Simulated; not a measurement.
Re (dhcp (α-La type)), relaxed with r²SCAN (plane waves, PAW): a = 2.759 Å, b = 2.759 Å, c = 8.909 Å, α = 90.00°, β = 90.00°, γ = 120.00°.

Question: The same phase is relaxed and computed with PBEsol in the same code. What is the cell now?

Answer: a = b = 2.751 Å, c = 8.875 Å, α = β = 90.00°, γ = 120.00°.

Not the usual ambient phase: Re, dhcp (α-La type). All cells were relaxed under the symmetry of their starts (and spin orders); stability against distortions was not tested throughout. Rows with no word on spin ran without spin polarisation. Spin–orbit coupling is left out wherever it is not named.

Potentials: the earlier of the program's two PAW sets. The files were generated under PBE; for other functionals the program regenerates the frozen cores, and for LDA and PBEsol the local potential too.

The program is a plane-wave DFT code.
